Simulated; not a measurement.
# Property card for SiGeBN

SiGeBN:
```cif
data_B3Ge3N3Si3
_chemical_formula_sum 'B3 N3 Ge3 Si3'
_space_group_name_H-M_alt 'R3m :H'
_space_group_IT_number 160
_space_group_name_Hall 'R 3 -2"'
_cell_length_a 3.25757
_cell_length_b 3.25757
_cell_length_c 16.28008
_cell_angle_alpha 90.000
_cell_angle_beta 90.000
_cell_angle_gamma 120.000
loop_
_atom_site_label
_atom_site_type_symbol
_atom_site_symmetry_multiplicity
_atom_site_Wyckoff_symbol
_atom_site_fract_x
_atom_site_fract_y
_atom_site_fract_z
_atom_site_occupancy
B1 B 3 a 0.00000 0.00000 0.01095 1
N1 N 3 a 0.00000 0.00000 0.11030 1
Ge1 Ge 3 a 0.00000 0.00000 0.49113 1
Si1 Si 3 a 0.00000 0.00000 0.63765 1
```
(The calculation used a cell of 4 atoms; values per cell refer to that cell.)

Space group R3m (No. 160); conventional cell a = b = 3.2576 Å, c = 16.2801 Å, α = β = 90.00°, γ = 120.00°.

Method: the unnamed program at the r²SCAN+D4 level (PAW). Structure relaxed to zero pressure with the same functional. Other levels are named where they apply.

### Cell and energy

- Volume per atom: 12.47 Å³
- Density: 4.18 g/cm³
- Formation energy from the elements (no fitted shifts): 0.19 eV/atom

### Electronic structure

Electronic character: metallic (no gap)
Density of states at the Fermi level: 0.19 states/eV per atom (mean over ±0.08 eV)

### Mechanics

- Bulk modulus (Birch–Murnaghan fit) = 132 GPa
- Pressure derivative B′ = 4.7

The start of the workflow was typed in or built on a structure type; neither database checked (COD, Materials Project) lists it. Whether it is the stable phase at ambient conditions was not checked. Symmetry was held in the r²SCAN+D4 relaxation; whether a distortion lowers the energy is not shown. Its formation energy is positive at this level, so the cell may be metastable or incomplete. The references are the lowest solids computed at this level, not always the standard phases (solids in place of the gases). Spin–orbit coupling is left out wherever it is not named.

Potentials: the earlier of the program's two PAW sets. The files were generated under PBE; for other functionals the program regenerates the frozen cores, and for LDA and PBEsol the local potential too.
